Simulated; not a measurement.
CaO (rock salt, Fm-3m) at seven volumes, plane-wave PAW LDA, scaled uniformly. One row is withheld.

| V (Å³/atom) | P (GPa) | gap on the k-mesh (eV) |
|---|---|---|
| 11.870 | 14.93 | 3.35 |
| 12.261 | 9.12 | 3.39 |
| 12.653 | 4.18 | 3.43 |
| 13.044 | -0.01 | 3.45 |
| 13.435 | -3.58 | 3.47 |
| 13.827 | -6.62 | 3.48 |
| 14.218 | ? | ? |

Question: Fit the shown pressures and predict the withheld one.

Answer: P = (3/2)B₀(x^(7/2) − x^(5/2))[1 + (3/4)(B′ − 4)(x − 1)] with x = (V₀/V)^(2/3). Least squares on the six rows gives V₀ = 13.043 Å³/atom, B₀ = 129 GPa, B′ = 4.38. At V = 14.218, x = 0.9441 and P = -9.22 GPa. The run itself gave -9.20 GPa.

Question: Do the same for the gap.

Answer: A parabola in y = ln(V/V₀) gives E_g = 3.45 + (0.7)y + (-4)y² eV; at y = 0.0863 that is 3.48 eV. The run gave 3.49 eV.

Symmetry was held in the LDA relaxation; phonons on a q-mesh show no instability.

Potentials: the later of the program's two PAW sets.
